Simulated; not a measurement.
**How far is this BeF₂ from the hull?**

Computed with DFT PBE, scalar-relativistic, plane waves, PAW. All cells share a 420 eV cutoff and Γ-centred k meshes spaced at most about 0.3 Å⁻¹ (2π included). No spin polarisation.

Energies over the elements count from the elements' standard structures at the same level (F₂ as a molecule), with no fitted energy shifts.

Temperature and zero-point effects are left out.

The competitors are the elements and 1 reference phase of this chemical system (from databases or known types: BeF2), relaxed at the same level; other known phases may be missing.

The candidate was reached from: 4-connected net, bridging atoms on its edges, bridges bent.

```cif
data_structure
_symmetry_space_group_name_H-M 'Im-3'
_symmetry_Int_Tables_number 204
_cell_length_a 9.6060
_cell_length_b 9.6060
_cell_length_c 9.6060
_cell_angle_alpha 90.000
_cell_angle_beta 90.000
_cell_angle_gamma 90.000
_cell_volume 886.38
loop_
_atom_site_label
_atom_site_type_symbol
_atom_site_symmetry_multiplicity
_atom_site_Wyckoff_symbol
_atom_site_fract_x
_atom_site_fract_y
_atom_site_fract_z
_atom_site_occupancy
Be1 Be 16 f 0.15691 0.15691 0.15691 1
F1 F 8 c 0.25000 0.25000 0.25000 1
F2 F 24 g 0.19211 0.18382 0.00000 1
```

Task: Where does it stand against these competitors?

Result: Too close to call. Its formation energy is -3.248 eV/atom. The lowest competing phase at this composition is this:

```csv
phase,space group,source,share of atoms,ΔE_f (eV/atom)
BeF2,P3_121 (No. 152),Materials Project,1.0000,-3.252
```

The candidate lies level with this phase within the noise. The candidate matches no cell in the subsets of the Crystallography Open Database and the Materials Project at hand.
